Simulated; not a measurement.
GeO₂ in space group P3_121 (No. 152; Ge on 3a, O on 6c) at seven volumes, PBEsol (plane waves, PAW), shape and atoms relaxed at each. One row is withheld.

```
V (Å³/atom)  P (GPa)  gap on the k-mesh (eV)
-----------  -------  ----------------------
12.408          3.99                    3.41
12.817             ?                       ?
13.226          1.16                    3.39
13.635          0.01                    3.36
14.044         -1.03                    3.32
14.454         -1.92                    3.28
14.863         -2.74                    3.22
```

Problem. Fit the shown pressures and predict the withheld one.

Solution. P = (3/2)B₀(x^(7/2) − x^(5/2))[1 + (3/4)(B′ − 4)(x − 1)] with x = (V₀/V)^(2/3). Least squares on the six rows gives V₀ = 13.636 Å³/atom, B₀ = 36.4 GPa, B′ = 3.18. At V = 12.817, x = 1.0422 and P = 2.49 GPa. The run itself gave 2.48 GPa.

Problem. Do the same for the gap.

Solution. A parabola in y = ln(V/V₀) gives E_g = 3.36 + (-1.1)y + (-6)y² eV; at y = -0.0619 that is 3.41 eV. The run gave 3.40 eV.

Symmetry was held in the PBEsol relaxation; of distortions, only those at the zone centre were tested. Scalar-relativistic: spin–orbit coupling is off unless named, which matters more the heavier the elements.

Potentials: the later of the program's two PAW sets.
